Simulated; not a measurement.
Mo2H2NO2:
```yaml
crystal:
  lattice:
    - [3.02115, 0.00000, 0.00000]
    - [-1.51058, 2.61640, 0.00000]
    - [0.00000, 0.00000, 41.00000]
  atoms:
    - { symbol: H, position: [0.00000, 0.00000, 0.41203] }
    - { symbol: O, position: [0.00000, 0.00000, 0.43588] }
    - { symbol: Mo, position: [0.66667, 0.33333, 0.47142] }
    - { symbol: N, position: [0.00000, 0.00000, 0.50000] }
    - { symbol: Mo, position: [0.33333, 0.66667, 0.52858] }
    - { symbol: O, position: [0.00000, 0.00000, 0.56412] }
    - { symbol: H, position: [0.00000, 0.00000, 0.58797] }
```
Free-standing layer in the xy plane with vacuum along z and no interaction between images.

Relaxed with PBE.

**Question.** All from plane-wave PAW PBE, unless another level is named. Give the highest zone-centre frequency.

**Answer.** 3500 cm⁻¹.

**Question.** Next, the dynamical stability at Γ?

**Answer.** no clearly imaginary mode.

Space group P-3m1 (M2XT2 MXene (hcp sites)-type). The layer was typed in or built on a layer type; whether it exists free-standing was not checked. The cell was relaxed with PBE under the symmetry of its start. The workflow began spin-polarised and lost its moments. No Hubbard U is applied. As this level gives no gap, phonon frequencies hold no LO–TO term and depend on the k-mesh and smearing (Fermi–Dirac, 0.1 eV here).

Potentials: the later of the program's two PAW sets.
